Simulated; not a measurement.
ZrS in space group P4/nmm (No. 129; Zr on 2c, S on 2c), the unnamed program at the PBE level (PAW), all energies at zero smearing, with the estimated change up to a 700 eV cutoff added, with one set of potentials and settings (totals compare only within such a set). Cell of 4 atoms (2 Zr, 2 S): -10177.721 eV.

```
element                reference phase  E (eV/atom)
-------  -----------------------------  -----------
Zr       P6_3/mmc, 2 atoms in the cell   -4183.8362
S           Fddd, 32 atoms in the cell    -902.0599
```

Formation energy per atom, worked out: (-10177.721 − 2×(-4183.8362) − 2×(-902.0599))/4 = -1.482 eV/atom (-143 kJ per mol of atoms), at 0 K, without zero-point energy or fitted corrections.

The first step of the workflow began from a Materials Project structure, measured or hypothetical; the Crystallography Open Database files this formula in space group No. 129, but the cells were not matched. Its standing as an ambient phase is unchecked. Symmetry was held in the PBE relaxation; its stability against distortions is not shown here. The run is not spin-polarised. The references are the lowest solids computed at this level, not always the standard phases.

Potentials: the later of the program's two PAW sets.
